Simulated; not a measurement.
An input:

Input:
```yaml
crystal:
  lattice:
    - [0.0, 1.945, 1.945]
    - [1.945, 0.0, 1.945]
    - [1.945, 1.945, 0.0]
  atoms:
    - { symbol: Pd, position: [0.0, 0.0, 0.0] }
kpoints:
  mp_grid: { grid: [14, 14, 14] }
basis: { xc_grid: 2 }
hamiltonian:
  xc: pbe
  dispersion: d3bj
  pseudopotentials: { kind: paw }
scf:
  occupations: { method: gaussian, width: 0.1 }
relax:
  f_tol: 0.02
  max_steps: 150
  cell: {}
output: { eigenvalues: true }
```

**Question.** How many symmetry operations and irreducible k-points will the run report?

**Answer.** 48 operations, 104 of 2744 k-points.

**Question.** With a cutoff of 420 eV, how many plane waves at Γ?

**Answer.** 283.

It took around 5 core-seconds (rough) on shared server cores.

Space group Fm-3m (fcc (Cu type)). The cell was relaxed with PBE+D3(BJ) under the symmetry of its start. The run is not spin-polarised. The pairwise dispersion correction was not fitted to metals.

Potentials: the later of the program's two PAW sets.

The program is a plane-wave DFT code.
